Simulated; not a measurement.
Input file for the program:

Input:
```yaml
crystal:
  lattice:
    - [1.48092, -4.50303, 0.0]
    - [1.48092, 4.50303, 0.0]
    - [0.0, 0.0, 3.7168]
  atoms:
    - { symbol: Al, position: [0.639, 0.361, 0.25], spin: 0.0 }
    - { symbol: Ni, position: [0.918, 0.082, 0.25], spin: 2.0 }
    - { symbol: Al, position: [0.361, 0.639, 0.75], spin: 0.0 }
    - { symbol: Ni, position: [0.082, 0.918, 0.75], spin: 2.0 }
kpoints:
  mp_grid: { grid: [12, 12, 9] }
basis: { xc_grid: 2 }
hamiltonian:
  xc: pbe
  pseudopotentials: { kind: paw }
magnetization: { spin_polarized: true }
scf:
  occupations: { method: gaussian, width: 0.1 }
relax:
  f_tol: 0.02
  max_steps: 150
  cell: {}
output: { eigenvalues: true, populations: true }
```

Output (shortened):

```
Pseudopotential: Al, paw, valence charge 3
Pseudopotential: Ni, paw, valence charge 18
Functional definition: PBE
Crystal: 4 atoms, lattice volume = 49.572 Å³
Basis set: ecut = 420 eV, 947 PW (Γ), exchange–correlation on 64×64×50 points (8 copies of the dense FFT grid, shifted against one another)
Bands: 28, of which v1, the nominal top of the filled ones, is band 21 counted from 1 (20 counted from 0)
Symmetry: 8 space group operations
Space group: Cmcm (ITA 63), of the structure as read, at distance tolerance 3.7e-5 Å
k-points: 215 of 1296
Starting moments: Σ|m| = 4 μB on 2 of 4 sites
Mixer restart at iter 1: flushing history
spin=Collinear: Kerker preconditioning applied to the charge; magnetization (m = ρ↑ − ρ↓) channel mixes plain (no charge-response kernel on spin).
Mixer restart at iter 7: flushing history
WARN: the starting moments were not kept: the SCF closed with an absolute magnetisation of 1.7e-7 μB, where they sum to 4 μB in size (2 sites) …
SCF 1 converged in 15 iterations: F = -12755.992266 eV  dr2 = 2.41e-9
relax step   1: F+E_penalty+E_count = -12755.99226569 eV  Δ(F+E_penalty+E_count) = +0.000e0 eV  max|allowed force component| = 7.940e-1 eV/Å  Δτ_max = 0.0000 Å  P = +9.196 GPa  Ω = 49.572 Å³  (15 SCF iters, dr2 threshold 1.00e-7 eV, accepted)
Crystal: 4 atoms, lattice volume = 50.241 Å³
Basis set: ecut = 420 eV, 983 PW (Γ), exchange–correlation on 64×64×50 points (8 copies of the dense FFT grid, shifted against one another)
Starting moments: Σ|m| = 4 μB on 2 of 4 sites; this step starts from the density that it was given
spin=Collinear: Kerker preconditioning applied to the charge; magnetization (m = ρ↑ − ρ↓) channel mixes plain (no charge-response kernel on spin).
the search or the solves at the SCF's close seem to have found levels that the self-consistency loop had missed (the run counts 2) …
the starting moments were not kept: the SCF closed with an absolute magnetisation of 5.3e-6 μB, where they sum to 4 μB in size (2 sites) …
SCF 2 converged in 9 iterations: F = -12756.231042 eV  dr2 = 1.45e-7
relax step   2: F+E_penalty+E_count = -12756.23104181 eV  Δ(F+E_penalty+E_count) = -2.388e-1 eV  max|allowed force component| = 5.172e-1 eV/Å  Δτ_max = 0.0481 Å  P = +4.147 GPa  Ω = 50.241 Å³  energy of the carried Pulay correction = -2.397e-4 eV  (9 SCF …
Crystal: 4 atoms, lattice volume = 50.114 Å³
Basis set: ecut = 420 eV, 979 PW (Γ), exchange–correlation on 64×64×50 points (8 copies of the dense FFT grid, shifted against one another)
spin=Collinear: Kerker preconditioning applied to the charge; magnetization (m = ρ↑ − ρ↓) channel mixes plain (no charge-response kernel on spin).
the search or the solves at the SCF's close seem to have found levels that the self-consistency loop had missed (the run counts 1) …
the starting moments were not kept: the SCF closed with an absolute magnetisation of 1.9e-5 μB, where they sum to 4 μB in size (2 sites) …
SCF 3 converged in 10 iterations: F = -12756.391468 eV  dr2 = 1.47e-9
relax step   3: F+E_penalty+E_count = -12756.39146791 eV  Δ(F+E_penalty+E_count) = -1.604e-1 eV  max|allowed force component| = 1.160e-1 eV/Å  Δτ_max = 0.0762 Å  P = +1.426 GPa  Ω = 50.114 Å³  energy of the carried Pulay correction = -1.944e-4 eV  (10 SCF …
Crystal: 4 atoms, lattice volume = 50.125 Å³
the starting moments were not kept: the SCF closed with an absolute magnetisation of 6.0e-6 μB, where they sum to 4 μB in size (2 sites) …
SCF 4 converged in 10 iterations: F = -12756.401408 eV  dr2 = 8.52e-10
relax step   4: F+E_penalty+E_count = -12756.40140771 eV  Δ(F+E_penalty+E_count) = -9.940e-3 eV  max|allowed force component| = 5.295e-2 eV/Å  Δτ_max = 0.0231 Å  P = +0.452 GPa  Ω = 50.125 Å³  energy of the carried Pulay correction = -1.982e-4 eV  (10 SCF …
Crystal: 4 atoms, lattice volume = 50.675 Å³
Basis set: ecut = 420 eV, 987 PW (Γ), exchange–correlation on 64×64×50 points (8 copies of the dense FFT grid, shifted against one another)
the starting moments were not kept: the SCF closed with an absolute magnetisation of 2.8e-6 μB, where they sum to 4 μB in size (2 sites) …
SCF 5 converged in 9 iterations: F = -12756.403020 eV  dr2 = 2.57e-7
relax step   5: F+E_penalty+E_count = -12756.40301996 eV  Δ(F+E_penalty+E_count) = -1.612e-3 eV  max|allowed force component| = 3.882e-2 eV/Å  Δτ_max = 0.0175 Å  P = -0.830 GPa  Ω = 50.675 Å³  energy of the carried Pulay correction = -3.931e-4 eV  (9 SCF …
Crystal: 4 atoms, lattice volume = 50.367 Å³
the starting moments were not kept: the SCF closed with an absolute magnetisation of 7.7e-6 μB, where they sum to 4 μB in size (2 sites) …
SCF 6 converged in 9 iterations: F = -12756.404523 eV  dr2 = 1.07e-8
relax step   6: F+E_penalty+E_count = -12756.40452282 eV  Δ(F+E_penalty+E_count) = -1.503e-3 eV  max|allowed force component| = 2.398e-3 eV/Å  Δτ_max = 0.0082 Å  P = -0.026 GPa  Ω = 50.367 Å³  energy of the carried Pulay correction = -2.842e-4 eV  (9 SCF …
Crystal: 4 atoms, lattice volume = 50.358 Å³
the starting moments were not kept: the SCF closed with an absolute magnetisation of 7.9e-6 μB, where they sum to 4 μB in size (2 sites) …
SCF 7 converged in 7 iterations: F = -12756.404542 eV  dr2 = 1.41e-8
relax step   7: F+E_penalty+E_count = -12756.40454239 eV  Δ(F+E_penalty+E_count) = -1.957e-5 eV  max|allowed force component| = 3.553e-4 eV/Å  Δτ_max = 0.0009 Å  P = -0.009 GPa  Ω = 50.358 Å³  energy of the carried Pulay correction = -2.810e-4 eV  (7 SCF …
Crystal: 4 atoms, lattice volume = 50.358 Å³
Basis set: ecut = 420 eV, 987 PW (Γ), exchange–correlation on 72×72×54 points (8 copies of the dense FFT grid, shifted against one another)
the starting moments were not kept: the SCF closed with an absolute magnetisation of 9.3e-9 μB, where they sum to 4 μB in size (2 sites) …
SCF 8 converged in 11 iterations: F = -12756.407623 eV  dr2 = 1.14e-11
relax step   8: F+E_penalty+E_count = -12756.40762343 eV  Δ(F+E_penalty+E_count) = -3.081e-3 eV  max|allowed force component| = 3.331e-4 eV/Å  Δτ_max = 0.0000 Å  P = +0.137 GPa  Ω = 50.358 Å³  stress off target by 2.89e-1 GPa  SCF on the basis re-selected at …
Crystal: 4 atoms, lattice volume = 50.400 Å³
the starting moments were not kept: the SCF closed with an absolute magnetisation of 1.3e-6 μB, where they sum to 4 μB in size (2 sites) …
SCF 9 converged in 8 iterations: F = -12756.407673 eV  dr2 = 7.84e-9
relax step   9: F+E_penalty+E_count = -12756.40767308 eV  Δ(F+E_penalty+E_count) = -4.965e-5 eV  max|allowed force component| = 7.165e-4 eV/Å  Δτ_max = 0.0006 Å  P = -0.003 GPa  Ω = 50.400 Å³  energy of the carried Pulay correction = -1.424e-5 eV  (8 SCF …
Crystal: 4 atoms, lattice volume = 50.400 Å³
the starting moments were not kept: the SCF closed with an absolute magnetisation of 5.2e-9 μB, where they sum to 4 μB in size (2 sites) …
SCF 10 converged in 8 iterations: F = -12756.407687 eV  dr2 = 8.69e-12
relax step  10: F+E_penalty+E_count = -12756.40768725 eV  Δ(F+E_penalty+E_count) = -1.418e-5 eV  max|allowed force component| = 7.306e-4 eV/Å  Δτ_max = 0.0000 Å  P = -0.004 GPa  Ω = 50.400 Å³  stress off target by 8.61e-3 GPa  SCF on the basis re-selected at …
the relaxation's final electronic state is not compared with the one that a single-point calculation of its input finds at the relaxed geometry …
SCF converged after 8 iterations
Stability not checked: this state was not tested for a lower state beside it, because too few of the mixer's solves of this state at the end of the SCF gave a …
Magnetization:  0.0000 μB (21.0000 up, 21.0000 down)
Absolute magnetization: 0.0000 μB (∫|ρ↑−ρ↓|, with the PAW one-centre terms)
Spin contamination: 0.0000 ħ² per cell (⟨S²⟩ above its minimum at these occupations)
Per-site moments (μB) at R_I (Å): [(1.3424456300525932e-10, 1.0301167555559554), (-1.2023722809037327e-9, 1.0301167555559554), (1.342446712751596e-10, 1.0301167555559554), (-1.2023724344908805e-9, 1.0301167555559554)]
Free energy (F): -12756.407687 eV
Harris-Foulkes:  -12756.407687 eV  (|F-HF|=7.28e-12)
Internal energy: -12756.396090 eV  (E = F + TS)
E sigma→0 (E₀):  -12756.401889 eV
Entropy (-TS):   -0.011597 eV (-2.899 meV/atom)
Fermi energy:    13.024182 eV
--- Per-component energies (eV) ---
  E_band       = -704.711159
  E_kinetic    = 618.920181
  E_local      = -9503.679705  (includes V_loc(G=0)·N_el)
  E_nonlocal   = 1293.168118
  E_hartree    = 4116.287687
  E_xc         = -251.539748
  E_vxc        = -279.902699  (∫ρ·V_xc dr)
  E_paw        = -4198.325345  (= ΣΔE_a)
  E_vpaw       = -1065.793832  (= ΣTr[D̂ρ^β])
  E_aug_tail   = 0.001023  (compensation charges beyond the density's cutoff)
  E_ewald      = -4831.228302
  E_smearing   = -0.011597  (= −TS)
  E_closure    =  0.000000  (closes the sum)
  Σ components = -12756.407687   (vs F -12756.407687, Δ=0.00e0)
--- Forces (eV/Å), atoms counted from 1 ---
  atom   1  Al     0.00000000     0.00073058     0.00000000
  atom   2  Ni     0.00000000     0.00015037     0.00000000
  atom   3  Al     0.00000000    -0.00073058     0.00000000
  atom   4  Ni     0.00000000    -0.00015037     0.00000000
  max |Σ_I F_I| component: 0.00e0 eV/Å
--- Stress (GPa, compression-positive) ---
       -0.008606       0.000000       0.000000
        0.000000      -0.004693       0.000000
        0.000000       0.000000       0.002781
  P = ⅓ Tr σ = -0.0035 GPa (-0.035 kbar)
--- Band table (eV; the first three rows and the last of 430) ---
  k-point 0 ↑: bands = ["-90.1574", "-90.1466", "-50.6015", "-50.5798", "-50.5462", "-50.5328", "-50.5229", "-50.5132", "2.3017", "7.3870", "8.6078", "9.9553", "9.9678", "10.1694", "10.9341", "11.3600", "11.4009", "11.6285", "11.7635", "11.9439", "12.0152", …
  k-point 1 ↑: bands = ["-90.1571", "-90.1470", "-50.6014", "-50.5810", "-50.5453", "-50.5327", "-50.5226", "-50.5135", "2.4189", "7.3487", "8.6670", "9.4973", "10.0267", "10.1869", "10.8264", "11.3360", "11.3819", "11.5945", "11.7916", "11.9614", "12.1082", …
  k-point 2 ↑: bands = ["-90.1561", "-90.1479", "-50.6007", "-50.5842", "-50.5429", "-50.5326", "-50.5218", "-50.5144", "2.7678", "7.0048", "8.8279", "8.9133", "10.0660", "10.2340", "10.7337", "11.2684", "11.3461", "11.5180", "11.8545", "11.9319", "11.9922", …
  k-point 214 ↓: bands = ["-90.1529", "-90.1511", "-50.5969", "-50.5931", "-50.5367", "-50.5343", "-50.5189", "-50.5172", "5.4191", "5.8536", "6.5767", "7.0621", "10.3484", "10.3731", "10.4663", "10.7215", "11.3720", "11.4092", "11.8152", "11.9374", …
--- Relaxed structure (8 steps of the walk, 8 accepted, 2 SCFs on fresh bases) ---
  F+E_penalty+E_count = -12756.40768725 eV   max|allowed force component| = 7.306e-4 eV/Å   (the final SCF, on the basis selected at the relaxed cell)
  cell:  # Å, volume = 50.4000 Å³
    - [1.3395034570341464, -4.69300704468979, -3.017826149289156e-17]
    - [1.3395034570341464, 4.69300704468979, 3.017826149289156e-17]
    - [0.0, 2.4909130589132063e-17, 4.008715992855943]
  atoms:
    - { symbol: Al, position: [0.6543678597215831, 0.34563214027841693, 0.24999999999999997] }
    - { symbol: Ni, position: [0.920428907250522, 0.07957109274947805, 0.24999999999999997] }
    - { symbol: Al, position: [0.34563214027841693, 0.6543678597215831, 0.75] }
    - { symbol: Ni, position: [0.07957109274947805, 0.920428907250522, 0.75] }
--- Löwdin populations: 4 sites ---
  site symbol       q [e]    m [muB]
     0     Al      3.2841     0.0000
     1     Ni     17.5485     0.0000
     2     Al      3.2841     0.0000
     3     Ni     17.5485     0.0000
  spilling = 0.007974 (of n_electrons = 42.000000)
```

Cost: around 9 core-minutes (rough) on shared cores.

The start of the workflow was typed in or built on a structure type; neither database checked (COD, Materials Project) lists it. It is not the phase usual at ambient conditions (space group No. 221). Symmetry was held in the PBE relaxation; whether a distortion lowers the energy is not shown. The workflow began spin-polarised and lost its moments.

Potentials: the later of the program's two PAW sets.

The program is a plane-wave DFT code.
